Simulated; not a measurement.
Input:

Input:
```yaml
crystal:
  lattice:
    - [-2.0910023649, 2.0910023649, 4.957241275]
    - [2.0910023649, -2.0910023649, 4.957241275]
    - [2.0910023649, 2.0910023649, -4.957241275]
  atoms:
    - { symbol: La, position: [0.0, 0.0, 0.0] }
    - { symbol: Ni, position: [0.25, 0.75, 0.5] }
    - { symbol: Ni, position: [0.75, 0.25, 0.5] }
    - { symbol: Ge, position: [0.6364997412, 0.6364997412, 0.0] }
    - { symbol: Ge, position: [0.3635002588, 0.3635002588, 0.0] }
kpoints:
  mp_grid: { grid: [14, 14, 14] }
hamiltonian:
  xc: r2scan
  pseudopotentials: { paw: { folder: ./paw }, kind: paw }
scf:
  occupations: { method: gaussian, width: 0.05 }
relax:
  f_tol: 0.01
  max_steps: 60
  cell: { stress_tol: 0.015 }
output: { eigenvalues: true }
```

Output (shortened):

```
Pseudopotential: La, paw, valence charge 11
Pseudopotential: Ni, paw, valence charge 18
Pseudopotential: Ge, paw, valence charge 14
Functional definition: r2SCAN
Crystal: 5 atoms, lattice volume = 86.698 Å³
Basis set: ecut = 500 eV, 2211 PW (Γ), exchange–correlation on 180×180×180 points (64 copies of the dense FFT grid, shifted against one another)
Bands: 45, of which v1, the nominal top of the filled ones, is band 38 counted from 1 (37 counted from 0)
Symmetry: 16 space group operations
Space group: I4/mmm (ITA 139), of the structure as read, at distance tolerance 4.4e-5 Å
k-points: 244 of 2744
SCF 1 converged in 12 iterations: F = -26564.780312 eV  dr2 = 6.62e-8
relax step   1: F+E_penalty+E_count = -26564.78031226 eV  Δ(F+E_penalty+E_count) = +0.000e0 eV  max|allowed force component| = 1.852e-2 eV/Å  Δτ_max = 0.0000 Å  P = -0.009 GPa  Ω = 86.698 Å³  (12 SCF iters, dr2 threshold 1.00e-7 eV, accepted)
Crystal: 5 atoms, lattice volume = 86.632 Å³
SCF 2 converged in 6 iterations: F = -26564.780410 eV  dr2 = 9.02e-9
relax step   2: F+E_penalty+E_count = -26564.78040962 eV  Δ(F+E_penalty+E_count) = -9.736e-5 eV  max|allowed force component| = 9.839e-3 eV/Å  Δτ_max = 0.0014 Å  P = +0.050 GPa  Ω = 86.632 Å³  energy of the carried Pulay correction = +2.802e-5 eV  (6 SCF …
Crystal: 5 atoms, lattice volume = 86.692 Å³
SCF 3 converged in 8 iterations: F = -26564.780390 eV  dr2 = 3.26e-9
relax step   3: F+E_penalty+E_count = -26564.78039037 eV  Δ(F+E_penalty+E_count) = +1.926e-5 eV  max|allowed force component| = 6.071e-3 eV/Å  Δτ_max = 0.0014 Å  P = -0.068 GPa  Ω = 86.692 Å³  energy of the carried Pulay correction = +2.577e-6 eV  (8 SCF …
Crystal: 5 atoms, lattice volume = 86.650 Å³
SCF 4 converged in 6 iterations: F = -26564.780421 eV  dr2 = 8.56e-9
relax step   4: F+E_penalty+E_count = -26564.78042107 eV  Δ(F+E_penalty+E_count) = -3.070e-5 eV  max|allowed force component| = 6.785e-5 eV/Å  Δτ_max = 0.0004 Å  P = +0.000 GPa  Ω = 86.650 Å³  energy of the carried Pulay correction = +2.026e-5 eV  (6 SCF …
Crystal: 5 atoms, lattice volume = 86.650 Å³
SCF 5 converged in 9 iterations: F = -26564.780400 eV  dr2 = 8.99e-14
relax step   5: F+E_penalty+E_count = -26564.78040012 eV  Δ(F+E_penalty+E_count) = +2.095e-5 eV  max|allowed force component| = 6.861e-5 eV/Å  Δτ_max = 0.0000 Å  P = +0.000 GPa  Ω = 86.650 Å³  stress off target by 6.75e-4 GPa  SCF on the basis re-selected at …
SCF converged after 9 iterations
Free energy (F): -26564.780400 eV
Harris-Foulkes:  -26564.780400 eV  (|F-HF|=7.28e-12)
Internal energy: -26564.775845 eV  (E = F + TS)
E sigma→0 (E₀):  -26564.778122 eV
Entropy (-TS):   -0.004556 eV (-0.911 meV/atom)
Fermi energy:    13.847505 eV
--- Per-component energies (eV) ---
  E_band       = -932.514257
  E_kinetic    = 1056.522111
  E_local      = -12305.855936  (includes V_loc(G=0)·N_el)
  E_nonlocal   = 296.604228
  E_hartree    = 6275.324783
  E_xc         = -486.599786
  E_vxc        = -618.535202  (∫ρ·V_xc dr)
  E_paw        = -12835.890768  (= ΣΔE_a)
  E_vpaw       = -1948.987810  (= ΣTr[D̂ρ^β])
  E_aug_tail   = 0.000965  (compensation charges beyond the density's cutoff)
  E_vtau       = 37.087814  (kinetic-family band-sum trace: ∫τ·v_τ [+ j·A + Jᵃ·Aᵃ] dr)
  E_ewald      = -8562.178010
  E_core_change = -2.703433  (= ΣΔE_core)
  E_smearing   = -0.004556  (= −TS)
  E_closure    = 0.000000  (closes the sum)
  Σ components = -26564.780400   (vs F -26564.780400, Δ=0.00e0)
--- Forces (eV/Å), atoms counted from 1 ---
  atom   1  La     0.00000000     0.00000000     0.00000000
  atom   2  Ni     0.00000000     0.00000000     0.00000000
  atom   3  Ni     0.00000000     0.00000000     0.00000000
  atom   4  Ge     0.00000000     0.00000000     0.00006861
  atom   5  Ge     0.00000000     0.00000000    -0.00006861
  max |Σ_I F_I| component: 0.0 eV/Å
--- Stress (GPa, compression-positive) ---
        0.000087       0.000000       0.000000
        0.000000       0.000087       0.000000
        0.000000       0.000000       0.000675
  P = ⅓ Tr σ = 0.0003 GPa (0.003 kbar)
--- Band table (eV; the first three rows and the last of 244) ---
  k-point 0: bands = ["-92.8038", "-92.8017", "-51.7280", "-51.7250", "-51.7187", "-51.7187", "-51.7029", "-51.7029", "-19.5528", "-10.9164", "-10.8687", "-10.8687", "-10.8310", "-10.8310", "-10.8095", "-10.8082", "-10.8067", "-10.7961", "-10.7799", …
  k-point 1: bands = ["-92.8038", "-92.8018", "-51.7279", "-51.7251", "-51.7188", "-51.7178", "-51.7037", "-51.7028", "-19.5506", "-10.9165", "-10.8692", "-10.8689", "-10.8313", "-10.8308", "-10.8093", "-10.8077", "-10.8064", "-10.7961", "-10.7802", …
  k-point 2: bands = ["-92.8036", "-92.8019", "-51.7277", "-51.7253", "-51.7190", "-51.7155", "-51.7062", "-51.7026", "-19.5444", "-10.9167", "-10.8706", "-10.8694", "-10.8321", "-10.8300", "-10.8087", "-10.8065", "-10.8054", "-10.7959", "-10.7811", …
  k-point 243: bands = ["-92.8038", "-92.8017", "-51.7280", "-51.7250", "-51.7187", "-51.7187", "-51.7029", "-51.7029", "-19.5507", "-10.9212", "-10.8771", "-10.8771", "-10.8221", "-10.8221", "-10.8144", "-10.8034", "-10.7999", "-10.7902", "-10.7858", …
--- Relaxed structure (4 steps of the walk, 4 accepted, 1 SCFs on fresh bases) ---
  F+E_penalty+E_count = -26564.78040012 eV   max|allowed force component| = 6.861e-5 eV/Å   (the final SCF, on the basis selected at the relaxed cell)
  cell:  # Å, volume = 86.6500 Å³
    - [-2.091852272853732, 2.091852272853732, 4.950472801284632]
    - [2.091852272853732, -2.091852272853732, 4.950472801284632]
    - [2.091852272853732, 2.091852272853732, -4.950472801284632]
  atoms:
    - { symbol: La, position: [0.0, 0.0, 0.0] }
    - { symbol: Ni, position: [0.24999999999999994, 0.7500000000000001, 0.5000000000000001] }
    - { symbol: Ni, position: [0.7500000000000001, 0.24999999999999994, 0.5000000000000001] }
    - { symbol: Ge, position: [0.6362654249559796, 0.6362654249559796, 0.0] }
    - { symbol: Ge, position: [0.36373457504402024, 0.36373457504402024, 0.0] }
```

Cost: around 9 core-minutes (rough) on shared cores.

The workflow started from a Materials Project entry (that database holds measured and hypothetical structures alike); the Crystallography Open Database copy checked does not list it. Whether it is the stable phase at ambient conditions was not checked. The cell was relaxed with r²SCAN under the symmetry of its start; its stability against distortions is not shown here. No spin polarisation was allowed. Scalar-relativistic: spin–orbit coupling is off unless named, which matters more the heavier the elements.

Potentials: the earlier of the program's two PAW sets. The files were generated under PBE; for other functionals the program regenerates the frozen cores, and for LDA and PBEsol the local potential too.

The program is a plane-wave DFT code.
